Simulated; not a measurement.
Ru: computed property card

Ru:
```cif
data_Ru4
_chemical_formula_sum 'Ru4'
_space_group_name_H-M_alt 'P63/mmc'
_space_group_IT_number 194
_space_group_name_Hall '-P 6c 2c'
_cell_length_a 2.67884
_cell_length_b 2.67884
_cell_length_c 8.60746
_cell_angle_alpha 90.000
_cell_angle_beta 90.000
_cell_angle_gamma 120.000
loop_
_atom_site_label
_atom_site_type_symbol
_atom_site_symmetry_multiplicity
_atom_site_Wyckoff_symbol
_atom_site_fract_x
_atom_site_fract_y
_atom_site_fract_z
_atom_site_occupancy
Ru1 Ru 2 a 0.00000 0.00000 0.00000 1
Ru2 Ru 2 d 0.66667 0.33333 0.25000 1
```

Space group P6_3/mmc (No. 194), dhcp (α-La type); conventional cell a = 2.6788 Å, b = 2.6788 Å, c = 8.6075 Å, α = 90.00°, β = 90.00°, γ = 120.00°.

Method: plane-wave PAW PBEsol. The cell and atoms are relaxed at this level. Other levels are named where they apply.

**Cell and energy**

```
Item                  Result
---------------  -----------
Volume per atom     13.37 Å³
Density          12.55 g/cm³
```

**Electronic structure**

```
Quantity                                                                   Result
------------------------------------  -------------------------------------------
Electronic character                                            metallic (no gap)
Density of states at the Fermi level  1.1 states/eV per atom (mean over ±0.08 eV)
Gap with spin–orbit coupling                                      none (metallic)
```

**Mechanics**

```
Quantity                              Value
----------------------------------  -------
Bulk modulus (Birch–Murnaghan fit)  342 GPa
Pressure derivative B′                  4.8
```

**Phonons**

```
Property                                        Value
-----------------------------  ----------------------
Highest zone-centre frequency                235 cm⁻¹
Zone-centre stability          no imaginary mode at Γ
```

The start of the workflow was typed in or built on a structure type. Its sites differ from those of the usual phase in this space group: another stacking or structure type. Symmetry was held in the PBEsol relaxation. No spin polarisation was allowed. As this level gives no gap, phonon frequencies hold no LO–TO term and depend on the k-mesh and smearing (Fermi–Dirac, 0.1 eV here). Axis ratios of metals converge slowly with the k-mesh, so a and c are less sure than the volume. Scalar-relativistic: spin–orbit coupling is off unless named, which matters more the heavier the elements.

Potentials: the earlier of the program's two PAW sets. The files were generated under PBE; for other functionals the program regenerates the frozen cores, and for LDA and PBEsol the local potential too.
